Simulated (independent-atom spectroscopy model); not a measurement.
Computed as the mass-weighted sum of elemental attenuation coefficients from the Elam tables. Densities come from database cells, mostly DFT-relaxed, and some compounds are hypothetical. Photon energy 40 keV.

Question: Which material comes closest to a target of 2.4 for μ/ρ (cm²/g)?
A. Li₃CuP₂O₈ (2.658 g/cm³)
B. SnPHO₅ (3.999 g/cm³)
C. TbNi₄Au (11.891 g/cm³)
D. MnAl₂Cr₃ (5.357 g/cm³)

Answer: D. The values are Li₃CuP₂O₈ 1.441; MnAl₂Cr₃ 2.455; TbNi₄Au 8.120; SnPHO₅ 10.20.
